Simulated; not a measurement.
K$_{2}$Te:
```
K2Te
1.0
    0.00000     4.04610     4.04610
    4.04610     0.00000     4.04610
    4.04610     4.04610     0.00000
K Te
2 1
Direct
  0.75000   0.75000   0.75000
  0.25000   0.25000   0.25000
  0.00000   0.00000   0.00000
```

Tensor components refer to the Cartesian frame of this cell.

Question: Give the high-frequency dielectric tensor and the Born effective charge tensors of the independent atoms from DFPT, plane-wave PAW PBEsol.

Answer: 
ε∞:
```
3.54  0.00  0.00
0.00  3.54  0.00
0.00  0.00  3.54
```
Z* of atom 1 (K), rows: field, columns: displacement, in e:
```
0.95  0.00  0.00
0.00  0.95  0.00
0.00  0.00  0.95
```
Z* of atom 3 (Te), rows: field, columns: displacement, in e:
```
-1.91   0.00   0.00
 0.00  -1.91   0.00
 0.00   0.00  -1.91
```

Static charges for comparison (Bader): K1 +0.74, Te3 -1.49 e. Born charges measure polarisation by displacement and can exceed these by far.

Space group Fm-3m (anti-fluorite). The workflow started from a Materials Project entry (that database holds measured and hypothetical structures alike); the Crystallography Open Database files this formula in space group No. 225, but the cells were not matched. Whether it is the stable phase at ambient conditions was not checked. Symmetry was held in the PBEsol relaxation; whether a distortion lowers the energy is not shown. Spin–orbit coupling is left out wherever it is not named.

Potentials: the later of the program's two PAW sets.
